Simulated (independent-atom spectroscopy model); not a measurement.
Calculated for a thin film: kinematic factor at the mean atomic weight, Rutherford cross section in the laboratory frame with L'Ecuyer screening, area = atoms × cross section. Energy loss, isotope splitting and nuclear resonances are left out, resolution is ideal, and atoms about as light as the ion give no peak. Conditions: 0.1 MeV ¹H ions, scattering angle 170°.

Q: Which composition gives this spectrum?

| energy (keV) | relative intensity |
| --- | --- |
| 77.9 | 15.7 |
| 87.9 | 15.7 |
| 93.9 | 28.6 |
| 97.1 | 100.0 |

In this model the signal per atom, relative to the largest, is 0.0225 for the peak at 77.9, 0.0786 for the peak at 87.9, 0.286 for the peak at 93.9, 1.00 for the peak at 97.1.

A. Ba₂CuP₂O₈
B. Ba₂Cu₂P₂O₉
C. BaCuP₂O₇
D. Ba₂CuP₂O₉

A: C. Assignments: 77.9 O, 87.9 P, 93.9 Cu, 97.1 Ba. Intensity over signal per atom gives O 15.7/0.0225 ≈ 700, P 15.7/0.0786 ≈ 200, Cu 28.6/0.286 ≈ 100, Ba 100.0/1.00 ≈ 100, in the ratio 7 : 2 : 1 : 1.
